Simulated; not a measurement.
MgCdS$_{2}$:
Space group P3m1 (No. 156); a = b = 4.0750 Å, c = 6.5732 Å, α = β = 90.00°, γ = 120.00°

| atom | site | symmetry | x | y | z |
|---|---|---|---|---|---|
| Cd | 1b | 3m. | 0.3333 | 0.6667 | 0.0064 |
| S | 1b | 3m. | 0.3333 | 0.6667 | 0.3903 |
| Mg | 1c | 3m. | 0.6667 | 0.3333 | 0.5001 |
| S | 1c | 3m. | 0.6667 | 0.3333 | 0.8732 |

Relaxed with PBEsol.

Decompose the optical modes at the zone centre into irreducible representations, and say which are infrared and Raman allowed.

Point group 3m: Γ_opt = 3A1 + 3E. Infrared: A1, E. Raman: A1, E.

Assign frequencies (DFPT, PBEsol (plane waves, PAW); without the LO–TO term).

E 61, A1 185, E 247, A1 275, A1 324, E 327 cm⁻¹.

The start of the workflow was typed in or built on a structure type; neither database checked (COD, Materials Project) lists it. Its standing as an ambient phase is unchecked. The cell was relaxed with PBEsol under the symmetry of its start; its stability against distortions is not shown here. The volume moved by 22 % from the start of the relaxation.

Potentials: the earlier of the program's two PAW sets. The files were generated under PBE; for other functionals the program regenerates the frozen cores, and for LDA and PBEsol the local potential too.
